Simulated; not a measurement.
A generated cell, in the space group of a known form (sites not compared), of Mg$_{2}$Si: Fm-3m (No. 225), cF12; a = 6.326 Å, b = 6.326 Å, c = 6.326 Å, α = 90.00°, β = 90.00°, γ = 90.00°; Si 4a (0.000, 0.000, 0.000); Mg 8c (0.250, 0.250, 0.250). Level of theory: PBEsol (plane waves to 420 eV, PAW, scalar-relativistic). Element references, the lowest calculated here: Si (Fd-3m), Mg (P6₃/mmc).

Q: Predict the formation energy of this Fm-3m form of Mg2Si from the elements from PBEsol.

A: -0.16 eV/atom.

A lower structure of this composition may exist.

Static energies, no anion corrections, no zero-point energy. Values are rounded to 0.01 eV/atom. Not shown to be the ambient phase of their composition (a lower form may be missing, and a cell relaxed within its start's symmetry can be a saddle point): Mg2Si (Fm-3m). The compounds carry no spin polarisation.
